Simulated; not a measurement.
# PaBi (CsCl-type structure)

Method: PBEsol, scalar-relativistic; collinear spin; PAW, 420 eV, Γ-centred 8×8×8 mesh, 0.05 eV Gaussian smearing. The datasets are the program's generated set soft_2.

```xyz
2
Lattice="3.7464 0.0000 0.0000 0.0000 3.7464 0.0000 0.0000 0.0000 3.7464" Properties=species:S:1:pos:R:3 pbc="T T T"
Pa    0.0000    0.0000    0.0000
Bi    1.8732    1.8732    1.8732
```

This is a trial structure: such lanthanide and actinide compounds mostly take the rock-salt structure.

Magnetic state: non-magnetic, site spin moments none.

Q: Which orbitals carry the states at the Fermi level, and how many states are there?

A: Within 0.1 eV of it: Pa 5f 73 %, Pa 6d 22 % (shares among the projected shells; no valence p shell of Pa is among them). The Fermi level sits on a steep edge: the density of states is 2.8, 3.1 and 6.3 states/eV per cell at −0.1, 0 and +0.1 eV.

Density of states (tetrahedra, averaged over 0.4 eV; states/eV per cell of 2 atoms; energy in eV from the Fermi level):

| E (eV) | DOS |
| --- | --- |
| -5.65 | 0.0 |
| -5.25 | 0.2 |
| -4.85 | 0.4 |
| -4.45 | 0.9 |
| -4.05 | 1.8 |
| -3.65 | 1.8 |
| -3.25 | 1.1 |
| -2.85 | 1.1 |
| -2.45 | 1.4 |
| -2.05 | 1.3 |
| -1.65 | 1.5 |
| -1.25 | 1.6 |
| -0.85 | 2.8 |
| -0.45 | 2.5 |
| -0.05 | 3.8 |
| 0.35 | 11.0 |
| 0.75 | 11.0 |
| 1.15 | 6.5 |
| 1.55 | 3.0 |
| 1.95 | 1.0 |
| 2.35 | 2.3 |
| 2.75 | 2.6 |
| 3.15 | 1.7 |
| 3.55 | 2.2 |

Scalar-relativistic only: spin–orbit splittings of the heavy atoms' levels are missing. The starting moments died out; a magnetic state reached from other starts isn't excluded.

Cost: the run behind this (2 atoms in its input, 2 SCF iterations) took 2.8 s of wall time on 4 threads (processor not recorded). The program was a development build.
